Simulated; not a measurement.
A relaxed structure of Ti3Si. Space group P6₃/mmc (No. 194), AFLOW prototype A3B_hP8_194_h_c (D0_19, as in Ni3Sn). These are r2SCAN (plane waves to 500 eV, PAW, scalar-relativistic) values and carry that method's errors.

```xyz
8
Lattice="5.6299 0.0000 0.0000 -2.8150 4.8757 0.0000 0.0000 0.0000 4.5021" Properties=species:S:1:pos:R:3 pbc="T T T"
Ti     2.8150     3.1990     1.1255
Ti    -1.3629     4.0373     3.3766
Ti     1.4521     0.8383     1.1255
Ti     0.0000     1.6767     3.3766
Ti     4.1779     0.8383     1.1255
Ti     1.3629     4.0373     3.3766
Si     0.0000     3.2504     1.1255
Si     2.8150     1.6252     3.3766
```

```yaml
volume_per_atom: 15.45 Å³
density: 4.61 g/cm³
band_gap: no gap (metallic)
Density of states at the Fermi level: about 0.80 states/eV/atom (0.05 eV Fermi–Dirac broadening, 10×10×10 k-mesh)
shortest_distances: Ti–Ti 2.73 Å; Si–Ti 2.75 Å
k-mesh: 10×10×10
```

Band energies at high-symmetry points (eV from the Fermi level; labels of this space group; no spin-orbit coupling), from −5 eV up to 1.1 eV:

```json
[
 {"point": "Γ", "energies": "-3.80 -3.63 -3.63 -3.21 -3.21 -2.93 -2.34 -1.97 -1.84 -1.84 -1.45 -1.45 -0.87 -0.44 0.51 0.51 0.60 0.63 0.63"},
 {"point": "M", "energies": "-4.72 -3.62 -3.36 -3.10 -2.74 -2.18 -1.30 -1.29 -1.23 -1.05 -0.78 -0.77 0.06 0.36 0.45 0.64 0.90"},
 {"point": "K", "energies": "-3.97 -3.97 -3.22 -3.22 -3.08 -2.08 -1.57 -1.03 -1.01 -1.01 -0.56 -0.56 0.10 0.26 0.26 0.87 0.87 0.94"},
 {"point": "A", "energies": "-4.47 -4.47 -2.90 -2.90 -2.90 -2.90 -1.60 -1.60 -1.60 -1.60 -1.29 -1.29 -0.59 -0.59 -0.04 -0.04 -0.04 -0.04"},
 {"point": "L", "energies": "-3.42 -3.42 -2.85 -2.85 -2.38 -2.38 -0.68 -0.68 -0.53 -0.53 -0.33 -0.33 -0.05 -0.05 0.55 0.55"},
 {"point": "H", "energies": "-4.07 -4.07 -2.50 -2.50 -2.11 -2.11 -0.69 -0.69 -0.68 -0.68 -0.47 -0.47 0.33 0.33 0.72 0.72 0.73 0.73"}
]
```

No spin polarisation in the result.

The run could not lose the symmetry of its start.

The first start was generated by placing the elements on the sites of a structure type. Materials Project lists a structure of Ti3Si in the same space group, P6₃/mmc (No. 194); the sites were not compared with it, nor with measured phases.
